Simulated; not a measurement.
Given:

AgI:
Space group F-43m (No. 216); a = 6.3481 Å, b = 6.3481 Å, c = 6.3481 Å, α = 90.00°, β = 90.00°, γ = 90.00°

```tsv
atom	site	symmetry	x	y	z
Ag	4a	-43m	0.0000	0.0000	0.0000
I	4d	-43m	0.7500	0.7500	0.7500
```
(The calculation used a cell of 2 atoms; values per cell refer to that cell.)

This is the LDA-relaxed structure.

Task: All from the unnamed program at the LDA level (PAW), unless another level is named. Estimate the formation energy from the elements (no fitted shifts).

Result: -0.15 eV/atom.

Task: Next, the hole effective mass, band 2 of 3 at the edge?

Result: 0.63 along [100], 0.63 along [110], 1.3 along [111] (mₑ).

Task: Next, the valence-band maximum?

Result: at Γ.

The cell was relaxed with LDA under the symmetry of its start. The run is not spin-polarised. The references are the lowest solids computed at this level, not always the standard phases. Spin–orbit coupling is left out wherever it is not named.

Potentials: the earlier of the program's two PAW sets. The files were generated under PBE; for other functionals the program regenerates the frozen cores, and for LDA and PBEsol the local potential too.

Edges and masses are those of Kohn–Sham bands, whose gap is no quasiparticle gap.
